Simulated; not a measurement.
A starting guess for Ir:

```xyz
2
Lattice="0.0000 2.8218 2.8218 2.8218 0.0000 2.8218 2.8218 2.8218 0.0000" Properties=species:S:1:pos:R:3 pbc="T T T"
Ir     0.0000     0.0000     0.0000
Ir     1.4109     1.4109     1.4109
```

Q: What pressure does plane-wave PAW r²SCAN find here?

A: -10.8 GPa.

Q: Cell and atoms are relaxed under the start's symmetry. What changes?

A: The volume shrinks by 6.1 % and the energy changes by -49 meV/atom; space group Fd-3m. Structure at the end of this first relaxation, on a coarse k-mesh:
```xyz
2
Lattice="0.0000 2.7637 2.7637 2.7637 0.0000 2.7637 2.7637 2.7637 0.0000" Properties=species:S:1:pos:R:3 pbc="T T T"
Ir     0.0000     0.0000     0.0000
Ir     1.3818     1.3818     1.3818
```

The start of the workflow was typed in or built on a structure type; neither database checked (COD, Materials Project) lists it. It is not the phase usual at ambient conditions (space group No. 225). The r²SCAN relaxation kept the symmetry of its start; its stability against distortions is not shown here. No spin polarisation was allowed. Scalar-relativistic: spin–orbit coupling is off unless named, which matters more the heavier the elements.

Potentials: the earlier of the program's two PAW sets. The files were generated under PBE; for other functionals the program regenerates the frozen cores, and for LDA and PBEsol the local potential too.
